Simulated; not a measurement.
MgSe:
```
MgSe
1.0
    0.00000     2.73611     2.73611
    2.73611     0.00000     2.73611
    2.73611     2.73611     0.00000
Se Mg
1 1
Direct
  0.00000   0.00000   0.00000
  0.50000   0.50000   0.50000
```

Relaxed with r²SCAN. Special points in fractions of this cell's reciprocal vectors: Γ (0.000, 0.000, 0.000); X (0.500, 0.000, 0.500); U (0.625, 0.250, 0.625); K (0.375, 0.375, 0.750); L (0.500, 0.500, 0.500); W (0.500, 0.250, 0.750).

Question: List the band energies nearest the valence-band maximum at these points for r²SCAN with spin–orbit coupling (plane waves, PAW).

Answer: In eV from the valence-band maximum; about four levels below and three above (degenerate sets whole), none deeper than 8.9 eV; points with the same levels are listed once.

```csv
k,below,above
Γ,0.00 0.00 0.00 0.00,3.31 3.31 7.89 7.89 7.89 7.89
X,-2.03 -2.03 -1.82 -1.82,2.34 2.34 4.42 4.42
U,-3.41 -3.41 -1.57 -1.57,3.56 3.56 6.77 6.77
L,-0.86 -0.86 -0.61 -0.61,4.38 4.38 6.59 6.59 6.59 6.59
W,-3.36 -3.36 -2.60 -2.60,5.01 5.01 7.58 7.58
```

Space group Fm-3m (rock salt). The r²SCAN relaxation kept the symmetry of its start.

Potentials: the later of the program's two PAW sets.
